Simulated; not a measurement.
The cell below belongs to a search over invented structures; it isn't taken from experiment.

Input and command of a plane-wave DFT calculation:

```yaml
crystal:
  lattice:
    - [2.0433196, 1.17971112, 6.66434424]
    - [-2.0433196, 1.17971112, 6.66434424]
    - [0.0, -2.35942225, 6.66434424]
  atoms:
    - { symbol: La, position: [0.124639, 0.124639, 0.124639] }
    - { symbol: Al, position: [0.74733502, 0.74733502, 0.74733502] }
    - { symbol: Al, position: [0.25251001, 0.25251001, 0.25251001] }
    - { symbol: B, position: [0.62566102, 0.62566102, 0.62566102] }
    - { symbol: Ru, position: [0.99735701, 0.99735701, 0.99735701] }
    - { symbol: Ru, position: [0.50249702, 0.50249702, 0.50249702] }
basis:
  ecutwfc: 420
kpoints:
  mp_grid: { grid: [5, 5, 5] }
hamiltonian:
  xc: pbe
scf:
  occupations: { method: gaussian, width: 0.2 }
  lower_state_search: "off"
output:
  forces: true
  stress: true
  eigenvalues: true
relax:
  adjacent_minimum: "off"
  f_tol: 0.08
  max_steps: 16
  cell: { stress_tol: 0.8 }
```

```bash
dft run input.yaml --threads 1 --pin off --max-ram 2560MiB --backend cpu --events-out ev --progress --plain --runs-dir out
```

Processor: Intel(R) Xeon(R) Processor @ 2.50GHz (Skylake/Cascade Lake), 1 thread, on a host shared with other jobs.

Problem. How long does it run, and how much memory does it take?

Solution. About 6.1 min, peak memory 0.42 GiB. It solves 32 bands at 19 k points (after reduction by symmetry) with about 2099 plane waves (on the last cell), in 102 SCF iterations over 15 ionic steps.
